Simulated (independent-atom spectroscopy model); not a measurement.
**X-ray fluorescence of Th₃Au₄**

Material: Th₃Au₄, density 14.257 g/cm³ (from a DFT-relaxed cell). Calculated with the Sherman equation for a thick sample under monochromatic light: primary fluorescence only, ideal detector. Only a fixed set of main lines is modelled (Kα, Kβ; from Sc Lℓ, Lη, Lα, Lβ1-4,6,15, Lγ1-3; from Gd Mα and Mβ, which are rough), and Siegbahn partners within 80 eV are merged at their weighted mean. Lines under 1 keV or 0.3 % are left out.

Conditions: 40 keV photons, incidence 30°, take-off 60° from the surface.

```csv
energy (keV),assignment,relative intensity,depth (μm)
2.121,"Au Mα1,2",1.1,0.48
2.203,Au Mβ,0.69,0.52
2.996,"Th Mα1,2",2.1,0.42
3.147,Th Mβ,1.6,0.47
8.494,Au Lℓ,2.0,2.5
9.628,Au Lα2,5.4,3.3
9.713,Au Lα1,48.3,3.4
10.309,Au Lη,0.91,3.8
11.118,Th Lℓ,7.3,4.5
11.160,Au Lβ6,0.88,4.5
11.205,Au Lβ4,6.6,4.5
11.443,Au Lβ1,41.4,4.7
11.583,"Au Lβ2,15",14.4,4.9
11.610,Au Lβ3,8.2,4.9
12.809,Th Lα2,11.1,4.0
12.968,Th Lα1,100.0,4.1
13.382,Au Lγ1,7.6,4.4
13.709,Au Lγ2,1.7,4.6
13.807,Au Lγ3,1.8,3.9
14.511,Th Lη,1.8,4.0
14.970,Th Lβ6,1.7,4.2
15.619,"Th Lβ2,15",25.7,4.6
15.641,Th Lβ4,9.7,4.6
16.202,Th Lβ1,82.7,5.0
16.426,Th Lβ3,7.8,4.1
18.980,Th Lγ1,20.2,5.5
19.304,Th Lγ2,3.2,5.7
19.505,Th Lγ3,3.3,5.8
```

The depth is the 1/e sampling depth of each line in this geometry.
